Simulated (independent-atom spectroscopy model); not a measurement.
Ion backscattering of Fe₂P₂O₇

Material: Fe₂P₂O₇, density 3.877 g/cm³ (from a cell in the Crystallography Open Database). Simulated ion backscattering from a thin film (Rutherford cross sections with L'Ecuyer screening, mean atomic weights, no energy loss or resonances); ideal resolution, and atoms about as light as the ion give no peak.

Conditions: 2 MeV ⁴He ions, scattering angle 160°.

| energy (keV) | assignment | relative intensity | kinematic factor | cross section (b/sr) |
| --- | --- | --- | --- | --- |
| 742 | O | 29.7 | 0.3708 | 0.0780 |
| 1208 | P | 32.6 | 0.6040 | 0.300 |
| 1514 | Fe | 100.0 | 0.7569 | 0.919 |
